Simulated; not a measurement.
Relaxed VO2 (rutile):

```xyz
6
Lattice="4.5403 0.0000 0.0000 0.0000 4.5403 0.0000 0.0000 0.0000 2.8303" Properties=species:S:1:pos:R:3 pbc="T T T"
V      0.0000     0.0000     0.0000
V      2.2701     2.2701     1.4151
O      1.3635     1.3635     0.0000
O      3.6336     0.9067     1.4151
O      0.9067     3.6336     1.4151
O      3.1768     3.1768     0.0000
```

Scan: atom 6 (O, nearest neighbour V at 1.910 Å; its periodic images, 2.8 Å or more away, move with it) is displaced along Cartesian z, direction (0.000, 0.000, 1.000) in Cartesian axes, by s. The other atoms stay.

All values below come from r2SCAN (plane waves to 500 eV, PAW, scalar-relativistic). k mesh 8×8×13 (Γ-centred), Fermi-Dirac smearing 0.05 eV. The energy includes the smearing's −TS. With partly filled bands, energies and forces of such displacements shift with the k mesh and the smearing. Relaxed VO2 ends ferromagnetic. This is a high-temperature form of VO2. VO2 is run spin-polarised and with no Hubbard U. VO2 was relaxed with its symmetry unable to fall. Other magnetic orders were not checked, so this need not be the ground state. The zero of ΔE is the undisplaced structure.

Successive frames, forces in eV/Å:

```json
[
 {"frame": "s = 0.076 Å", "ΔE (meV/cell)": "14", "F on V1": "(0.009, 0.009, -0.120)", "F on V2": "(-0.064, -0.064, -0.057)", "F on O3": "(0.020, 0.020, 0.261)", "F on O4": "(0.014, -0.021, 0.156)", "F on O5": "(-0.021, 0.014, 0.156)", "F on O6": "(0.041, 0.041, -0.395)"},
 {"frame": "s = 0.000 Å", "ΔE (meV/cell)": "0", "F on V1": "(0.000, 0.000, 0.000)", "F on V2": "(0.000, 0.000, 0.000)", "F on O3": "(0.002, 0.002, 0.000)", "F on O4": "(0.002, -0.002, 0.000)", "F on O5": "(-0.002, 0.002, 0.000)", "F on O6": "(-0.002, -0.002, 0.000)"},
 {"frame": "s = -0.076 Å", "ΔE (meV/cell)": "14", "F on V1": "(0.009, 0.009, 0.120)", "F on V2": "(-0.064, -0.064, 0.057)", "F on O3": "(0.020, 0.020, -0.261)", "F on O4": "(0.014, -0.021, -0.156)", "F on O5": "(-0.021, 0.014, -0.156)", "F on O6": "(0.041, 0.041, 0.395)"}
]
```

Question: What are the energy and the forces in the next frame, s = -0.152 Å?

Answer: ΔE (meV/cell) = 63.

| atom | Fx | Fy | Fz |
|---|---|---|---|
| V1 | 0.052 | 0.052 | 0.149 |
| V2 | -0.262 | -0.262 | 0.017 |
| O3 | 0.054 | 0.054 | -0.463 |
| O4 | 0.039 | -0.068 | -0.304 |
| O5 | -0.068 | 0.039 | -0.304 |
| O6 | 0.185 | 0.185 | 0.904 |

(A displaced cell: forces are minus the slopes of the energy, force constants its curvatures, and phonons follow from these.)
